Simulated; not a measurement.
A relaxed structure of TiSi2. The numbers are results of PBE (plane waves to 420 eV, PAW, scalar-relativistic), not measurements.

```
CELL_PARAMETERS angstrom
      0.00000     4.13242     4.28278
      2.40298     0.00000     4.28278
      2.40298     4.13242     0.00000
ATOMIC_POSITIONS crystal
  Si 0.66301 0.33699 0.66301
  Si 0.33699 0.66301 0.33699
  Si 0.58699 0.91301 0.58699
  Si 0.91301 0.58699 0.91301
  Ti 0.00000 0.00000 0.00000
  Ti 0.25000 0.25000 0.25000
```

Determine the symmetry and give the standard cell with its independent sites.

Space group Fddd, origin choice 1 (No. 70); a = 4.806 Å, b = 8.265 Å, c = 8.566 Å, α = β = γ = 90.00°

| atom | site | symmetry | x | y | z |
|---|---|---|---|---|---|
| Si | 16f | .2. | 0.0000 | 0.3370 | 0.0000 |
| Ti | 8a | 222 | 0.0000 | 0.0000 | 0.0000 |

This is the AFLOW prototype A2B_oF24_70_e_a (C54, as in TiSi2).

Give the shortest distances between elements (the closest pairs, up to four, under 3.6 Å).

Si–Si 2.53 Å; Si–Ti 2.56 Å; Ti–Ti 3.21 Å.

| Item | Result |
|---|---|
| Volume per atom | 14.18 Å³ |
| Density | 4.06 g/cm³ |
| Band gap | zero (metallic) |
| Density of states at the Fermi level | about 0.39 states/eV/atom (0.05 eV Fermi–Dirac broadening, 13×13×13 k-mesh) |

No spin polarisation in the result.

The run could not lose the symmetry of its start.
